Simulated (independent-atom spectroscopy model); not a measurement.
**Ion backscattering of Hf₉GeMo₄**

Material: Hf₉GeMo₄, density 12.224 g/cm³ (from a DFT-relaxed cell). Simulated ion backscattering from a thin film (Rutherford cross sections with L'Ecuyer screening, mean atomic weights, no energy loss or resonances); ideal resolution, and atoms about as light as the ion give no peak.

Conditions: 0.1 MeV ¹H ions, scattering angle 120°.

| energy (keV) | assignment | relative intensity | kinematic factor | cross section (b/sr) |
| --- | --- | --- | --- | --- |
| 95.9 | Ge | 2.4 | 0.9592 | 224 |
| 96.9 | Mo | 16.5 | 0.9690 | 377 |
| 98.3 | Hf | 100.0 | 0.9832 | 1020 |

Task: How do the shares of the listed intensity compare with the atomic fractions?

Result: Hf: 84.1 % of the intensity, 64.3 % of the atoms; Mo: 13.8 % of the intensity, 28.6 % of the atoms; Ge: 2.1 % of the intensity, 7.1 % of the atoms. The Rutherford cross section grows roughly as Z².
